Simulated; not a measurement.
AlBN$_{2}$ (chalcopyrite), relaxed with PBE (plane waves, PAW): a = b = 4.105 Å, c = 7.686 Å, α = β = γ = 90.00°.

| Quantity | Result |
|---|---|
| gap (eV) | 2.89 |
| ΔH_f (eV/atom) | -1.03 |
| B₀ by P(V) fit (GPa) | 258 |
| electron conductivity mass (mₑ) | 0.38 |

The same phase is relaxed and computed with PBEsol in the same code. What are the cell and these values now?

a = 4.0878 Å, b = 4.0878 Å, c = 7.6180 Å, α = 90.00°, β = 90.00°, γ = 90.00°.

gap (eV): 2.69
ΔH_f (eV/atom): -1.17
B₀ by P(V) fit (GPa): 268
electron conductivity mass (mₑ): 0.37

Typed or built starts, not in the databases checked: AlBN2, chalcopyrite. All cells were relaxed under the symmetry of their starts (and spin orders); stability against distortions was not tested throughout.

Potentials: the later of the program's two PAW sets.

The program is a plane-wave DFT code.

Formation energies count from the lowest solids of the elements computed at the same level, not from gases.
